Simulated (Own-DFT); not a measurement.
# Which arrangement is lower? As24Ga24, 48 atoms

All numbers below are calculated, not measured. They come from Own-DFT, an in-house plane-wave density functional program, since retired, whose code no person has reviewed. Each row is one single-point run on a periodic cell that was not relaxed, without spin or spin-orbit coupling.

Settings of every run: PBE; PseudoDojo norm-conserving scalar-relativistic files; cutoff 42 hartree; 4 x 4 x 2 k mesh centred on Gamma; Fermi-Dirac smearing of 0.1 eV.

Known limits, some of them of some rows only: forces on such cells moved up to 12 meV/angstrom on a denser k mesh; forces on such cells passed a denser k mesh, each cell not checked; stress not checked against mesh or cutoff.

All cells hold the same atoms in the same cell, with vectors in Å (5.653, -5.653, 0.000); (0.000, 5.653, -5.653); (11.307, 11.307, 11.307); where a plane is slipped, the third vector is tilted by the slip. Every atom was moved at random from its ideal site; u is the rms move along one axis. E is the free energy of the cell above the lowest run. The arrangements:

- A: twinned zincblende GaAs
- B: zincblende GaAs, one glide plane slipped by 0.50 of a partial step (1.15 Å)
- C: zincblende GaAs, one glide plane slipped by 0.65 of a partial step (1.50 Å)
- D: zincblende GaAs, one glide plane slipped by 1.00 of a partial step (2.31 Å)

```
arrangement,u (Å),E (eV)
A,0.0282,0.000
A,0.0299,0.074
A,0.0317,0.162
A,0.0571,1.767
A,0.0623,1.928
A,0.0649,2.398
B,0.0278,6.716
B,0.0292,6.487
B,0.0312,6.736
B,0.0572,8.319
B,0.0575,8.316
B,0.0600,8.576
C,0.0267,5.089
C,0.0305,5.929
C,0.0338,5.632
C,0.0590,7.183
C,0.0596,7.438
C,0.0652,8.392
D,0.0290,0.096
D,0.0306,0.145
D,0.0323,0.244
D,0.0533,1.858
D,0.0546,1.607
D,0.0559,1.736
```

Question: once the cost of the random moves is taken out, how do the arrangements rank?

## Worked answer

Fit E = a + b u², with one b for all and one a for each arrangement, and with residuals divided by u², since the noise grows with the moves. Then b = 737 eV/Å², the scatter at u = 0.04 Å is 0.24 eV, and against A:

- B: 6.60 ± 0.10 eV (higher)
- C: 5.40 ± 0.11 eV (higher)
- D: 0.07 ± 0.11 eV (not told apart from A)

These are energies of unrelaxed cells. Relaxing the atoms lowers the strained arrangements most, so the gaps would shrink and small ones could change sign.
